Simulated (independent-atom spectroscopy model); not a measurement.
## NaH₃SO₅: calculated X-ray and electron spectroscopy data

Density 2.043 g/cm³ (from a DFT-relaxed cell); formula mass 138 g/mol; mass fractions Na 16.7 %, H 2.2 %, S 23.2 %, O 57.9 %.

**Electron-excited X-ray lines.** Line intensities are computed for a thin foil, without absorption or detector efficiency. Only a fixed set of main lines is modelled (Kα, Kβ; from Sc Lℓ, Lη, Lα, Lβ1-4,6,15, Lγ1-3; from Gd Mα and Mβ, which are rough), and Siegbahn partners within 80 eV are merged at their weighted mean. Lines under 0.5 % are left out.

Conditions: 200 keV beam, spectrum up to 20 keV.

Peaks as energy (keV) (assignment, relative intensity): 0.525 (O Kα1,2, 100.0), 1.041 (Na Kα1,2, 27.6), 2.307 (S Kα1,2, 36.3), 2.464 (S Kβ1,3, 2.2).

**Photon attenuation.** Mixture-rule values, computed from tabulated elemental coefficients (Elam et al. 2002): photoabsorption, coherent and incoherent scattering.

```csv
hν (keV),μ/ρ (cm²/g),half-value layer (mm),photo (%),coherent (%),incoherent (%)
5,128.6,0.0264,99.3,0.7,0.1
8.048,33.18,0.102,98.1,1.5,0.3
17.48,3.519,0.964,90.6,5.2,4.2
37.7,0.5076,6.68,57.3,10.8,31.9
40,0.4527,7.49,53.3,11.0,35.8
50,0.3134,10.8,37.8,10.8,51.4
140.5,0.1456,23.3,3.0,3.4,93.6
281,0.1119,30.3,0.4,1.2,98.4
356,0.1020,33.3,0.2,0.8,99.0
498,0.08886,38.2,0.1,0.5,99.4
```

**Photoelectron survey.** Simulated without chemical shifts from Dirac-Slater cross sections, dipole angular factors and TPP-2M paths; analyser transmission is flat. The TPP-2M gap parameter is set to 0, which shortens the paths if the solid is an insulator. At this photon energy non-dipole terms are ignored and TPP-2M is extrapolated. Listed are full shells bound by more than 14 eV, with kinetic energy above 150 eV and area above 1 % of the strongest (a doublet is listed only if both partners pass the cuts on binding and kinetic energy, and then whole if its stronger partner passes 1 %); Auger lines and the 2s levels of N, O and F are left out, and shallow levels are bands in real solids.

Conditions: photon energy 5414.7 eV, 90° between source and analyser.

| binding energy (eV) | assignment | relative intensity |
| --- | --- | --- |
| 63.5 | Na 2s | 2.2 |
| 162.5 | S 2p3/2 | 1.7 |
| 163.6 | S 2p1/2 | 0.90 |
| 230.9 | S 2s | 10.2 |
| 532.0 | O 1s | 51.6 |
| 1070.8 | Na 1s | 34.0 |
| 2472.0 | S 1s | 100.0 |

**Electron mean free paths.** Computed with TPP-2M (inelastic) and free-atom Dirac partial waves (elastic, transport); the effective attenuation length for overlayers is L = λ(1 − 0.738 ω) with albedo ω = λ/(λ + λ_tr). The TPP-2M gap parameter is set to 0, which shortens the paths if the solid is an insulator. Both formulas are extrapolated above 2 keV.

TPP-2M valence count per formula unit: 40; free-electron plasmon energy 22.2 eV.

```csv
energy (eV),inelastic λ (nm),elastic (nm),transport (nm),albedo,attenuation length (nm)
100,0.615,0.494,0.898,0.406,0.430
300,1.06,0.983,3.40,0.239,0.877
500,1.51,1.37,6.96,0.178,1.31
592,1.70,1.54,8.94,0.160,1.50
1440,3.37,2.94,35.5,0.087,3.16
5000,9.39,8.32,288,0.032,9.17
8000,14.0,12.7,658,0.021,13.8
10000,17.0,15.5,974,0.017,16.7
```
